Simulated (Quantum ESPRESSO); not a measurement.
# Planted mistakes on one cell of Al6MgGaSP7

These are calculations, not measurements. They come from pw.x of Quantum ESPRESSO 7.5, a plane-wave density functional program, with PseudoDojo standard norm-conserving files (v0.5 for PBE, v0.4.1 for LDA and PBEsol). The cells are made up: elements, strain and atom displacements were drawn at random, and nothing was relaxed. There is no spin polarisation, spin-orbit coupling or dispersion term.

The cell has 16 sites of a zincblende or diamond lattice (two cubes along c). Sites 1 to 8 hold Al Al Mg Al Al Ga Al Al; sites 9 to 16 hold S P P P P P P P. Cell vectors in Å: (5.666, -0.063, 0.042); (-0.063, 5.587, 0.055); (0.084, 0.110, 11.148). Settings: PBE, cutoff 1143 eV, 4 x 4 x 2 k mesh shifted by half a step, Fermi-Dirac smearing of 0.025 eV.

The intended run has a self-consistency threshold of 1e-07 eV, a smearing term of 0.000 eV, a pressure of -2.60 GPa and 14 iterations. Each further run changes one thing: all lengths scaled by 1.0086; atoms of sites 8 and 12 exchanged; cutoff 631 eV; files of LDA; k mesh 2 x 2 x 2; one electron added; smearing 0.51 eV; threshold 0.04 eV. A coarse mesh keeps the shift, and a charged cell sits in a uniform background.

| run | change of free energy (eV) | smearing term -TS (eV) | change of P (GPa) | largest change of a force component (eV/Å) | iterations |
| --- | --- | --- | --- | --- | --- |
| A | 0.195 | 0.000 | -1.57 | 0.091 | 14 |
| B | -7.684 | 0.000 | -3.37 | 0.094 | 14 |
| C | 0.173 | 0.000 | 0.08 | 0.017 | 14 |
| D | 6.605 | -0.013 | 4.20 | 0.190 | 13 |
| E | -0.503 | -2.061 | 0.36 | 0.151 | 12 |
| F | 6.509 | -0.010 | 2.47 | 1.022 | 15 |
| G | 0.026 | 0.000 | 0.17 | 0.111 | 6 |
| H | 18.526 | 0.000 | -44.21 | 0.027 | 14 |

A rerun of the intended cell at 1437 eV and k mesh 6 x 6 x 4 moved values by no more than 0.009 eV in the cell's energy, 0.02 GPa in stress and 0.006 eV/Å in force.

Question: which change belongs to which run?

## Worked reading

Run G has the fewest iterations, as a run stopped early does. Run E has the largest smearing term, as wide smearing gives. Run H has a higher energy and the largest fall in pressure, as too small a basis gives. Run A changes the volume by a factor of 1.0260; minus its pressure change over the logarithm of that factor, 61 GPa, is a rough bulk modulus with clamped atoms. Energies from files of another functional, or of a charged cell, have another zero and say nothing on stability; the pressure of a charged cell rests on the program's zero of potential too.

## Key

```
run,change
A,all lengths scaled by 1.0086
B,files of LDA
C,k mesh 2 x 2 x 2
D,one electron added
E,smearing 0.51 eV
F,atoms of sites 8 and 12 exchanged
G,threshold 0.04 eV
H,cutoff 631 eV
```